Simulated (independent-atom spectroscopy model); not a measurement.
**KAlP₄H₄O₁₄: photoelectron survey**

Material: KAlP₄H₄O₁₄, density 2.483 g/cm³ (from a DFT-relaxed cell). Peak areas are calculated for a homogeneous solid (computed cross sections, dipole angular factors, TPP-2M paths, tabulated binding energies of the elements, no chemical shifts). The TPP-2M gap parameter is set to 0, which shortens the paths if the solid is an insulator. The tabulated P 2p energy lies about 5 eV above that of elemental phosphorus, near the values of phosphates. Listed are full shells bound by more than 14 eV, with kinetic energy above 150 eV and area above 1 % of the strongest (a doublet is listed only if both partners pass the cuts on binding and kinetic energy, and then whole if its stronger partner passes 1 %); Auger lines and the 2s levels of N, O and F are left out, and shallow levels are bands in real solids.

Conditions: photon energy 1486.7 eV, 60° between source and analyser.

```csv
binding energy (eV),assignment,relative intensity
16.2,P 3s,1.5
18.3,K 3p,1.2
72.6,Al 2p,1.7
117.8,Al 2s,2.5
135.3,P 2p3/2,9.6
136.2,P 2p1/2,4.9
189.3,P 2s,14.8
294.6,K 2p3/2,7.3
297.3,K 2p1/2,3.7
378.6,K 2s,6.4
532.0,O 1s,100.0
```

Task: How do the shares of the listed intensity compare with the atomic fractions?

Result: O: 65.1 % of the intensity, 58.3 % of the atoms; P: 20.1 % of the intensity, 16.7 % of the atoms; K: 12.1 % of the intensity, 4.2 % of the atoms; Al: 2.7 % of the intensity, 4.2 % of the atoms. Subshell cross sections and mean free paths differ from peak to peak. No peak is listed for H (not excited, outside the range or under the cut).
